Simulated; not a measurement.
## Be₂CdS₂ and its competing phases

These are results of DFT PBE, scalar-relativistic, plane waves, PAW, not measurements. All cells share a 420 eV cutoff and Γ-centred k meshes spaced at most about 0.3 Å⁻¹ (about 0.25 or finer for metals, 2π included). No spin polarisation.

Energies over the elements count from the elements' standard structures at the same level, with no fitted energy shifts.

All energies are static (0 K, no zero-point motion). The reference form of S is held partly by dispersion forces, which this level lacks.

The competitors are the elements and 4 reference phases of this chemical system (from databases or known types: BeS, Cd2S, CdS, CdS2), relaxed at the same level; other known phases may be missing.

The candidate was reached from: Eu2ZnSb2 type (P-6m2).

```
CELL_PARAMETERS angstrom
4.39662 0.00000 0.00000
-2.19831 3.80759 0.00000
0.00000 0.00000 5.24840
ATOMIC_POSITIONS crystal
Be 0.66667 0.33333 0.22012
Be 0.66667 0.33333 0.77988
Cd 0.00000 0.00000 0.50000
S 0.00000 0.00000 0.00000
S 0.33333 0.66667 0.50000
```

The lowest competing mixture at this composition:

| phase | space group | source | share of atoms | ΔE_f (eV/atom) |
| --- | --- | --- | --- | --- |
| Cd | - | element | 0.2000 | -0.0060 |
| BeS | F-43m (No. 216) | COD | 0.8000 | -1.070 |

The lowest database cell of Cd (-0.0060) lies slightly below the reference, hence the non-zero entry.

Question: What are the hull's energy here, the candidate's formation energy and its margin?

Answer: The hull lies at -0.857 eV/atom, the weighted sum of the last column. The candidate has 0.570 eV/atom, which is 1.43 eV/atom above it. The candidate matches no cell in the subsets of the Crystallography Open Database and the Materials Project at hand. The margin is far too high for a likely synthesis.
